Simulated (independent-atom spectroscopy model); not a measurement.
Electron backscattering and penetration of CuO

Material: CuO, density 6.31 g/cm³ (nominal value). Monte Carlo simulation with 6000 electron tracks, free-atom Dirac elastic cross sections and the Joy-Luo stopping power; no straggling, secondaries or channelling.

Beam tilt 45° from the normal.

```tsv
beam (keV)	backscatter coefficient	mean exit energy / beam energy	depth holding 99 % of tracks (nm)	median deposition depth (nm)	radius holding 90 % of exits (nm)
2	0.35	0.69	34	9.1	20
7	0.37	0.71	230	67	150
50	0.38	0.72	6400	1800	4100
```

Run: 1.3 s of CPU time on 1 thread of Intel(R) Xeon(R) Processor @ 2.60GHz (shared host), peak memory 0.87 GiB.
